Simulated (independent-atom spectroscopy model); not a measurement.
SrCu₂Sb₂: electron backscattering and penetration

Material: SrCu₂Sb₂, density 6.783 g/cm³ (from a DFT-relaxed cell). Simulated by single-scattering Monte Carlo in a thick homogeneous target (6000 tracks per energy, so values carry statistical noise): Dirac partial-wave elastic cross sections of free atoms and continuous slowing down by the Joy-Luo formula, without straggling or secondary electrons. Tracks are followed down to 3 % of the beam energy or 100 eV, whichever is larger.

Beam tilt 70° from the normal.

| beam (keV) | backscatter coefficient | mean exit energy / beam energy | depth holding 99 % of tracks (nm) | median deposition depth (nm) | radius holding 90 % of exits (nm) |
| --- | --- | --- | --- | --- | --- |
| 5 | 0.61 | 0.81 | 140 | 31 | 81 |
| 10 | 0.62 | 0.82 | 400 | 96 | 230 |
| 30 | 0.64 | 0.84 | 2300 | 610 | 1400 |

Run: 1.1 s of CPU time on 1 thread of Intel(R) Xeon(R) Processor @ 2.60GHz (shared host), peak memory 0.87 GiB.
